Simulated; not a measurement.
Level of theory: DFT PBE, scalar-relativistic, plane waves, PAW. All cells share a 420 eV cutoff and Γ-centred k meshes spaced at most about 0.3 Å⁻¹ (about 0.25 or finer for metals, 2π included). No spin polarisation.

All energies are static (0 K, no zero-point motion).

Compare these two cells of TaRu5, each relaxed at this level.

A.

```
Ta Ru
1.0
     2.74193    0.00000    0.00000
     0.00000    2.74193    0.00000
     0.00000    0.00000   11.62614
Ta Ru
1 5
Direct
  0.50000 0.50000 0.50000
  0.00000 0.00000 0.68138
  0.50000 0.50000 0.83549
  0.00000 0.00000 0.00000
  0.50000 0.50000 0.16451
  0.00000 0.00000 0.31862
```

B.

```
Ta Ru
1.0
     4.78823    0.00000    0.00000
    -2.39412    4.14673    0.00000
     0.00000    0.00000    4.37481
Ta Ru
1 5
Direct
  0.00000 0.00000 0.50000
  0.00000 0.65379 0.00000
  0.65379 0.00000 0.00000
  0.34621 0.34621 0.00000
  0.33333 0.66667 0.50000
  0.66667 0.33333 0.50000
```

Question: Which would you expect to be lower, and how large is the difference?

Answer: B is lower, by 144 meV/atom. A has Ta and Ru ordered on fcc sites, space group P4/mmm (No. 123), 14.6 Å³/atom and no gap on its mesh; B has Ta and Ru ordered on hcp sites, space group P-62m (No. 189), 14.5 Å³/atom and no gap. In A, Ta has 4 Ta at 2.74 Å and 8 Ru at 2.86 Å; around Ru on a site of symmetry 4mm lie 8 Ru at 2.64–2.74 Å and 4 Ta at 2.86 Å; Ru on a second site of symmetry 4mm has 12 Ru at 2.64–2.74 Å; 1 more site not described. In B, Ta is surrounded by 12 Ru at 2.74–2.76 Å; Ru on a site of symmetry m2m is surrounded by 10 Ru at 2.69–2.87 Å and 2 Ta at 2.74 Å; Ru on a site of symmetry -6 has 9 Ru at 2.69–2.76 Å and 3 Ta at 2.76 Å. Both come from invented guesses.

These runs have no spin–orbit coupling, which can matter for Ta. Cells relaxed within their symmetry can be saddle points.
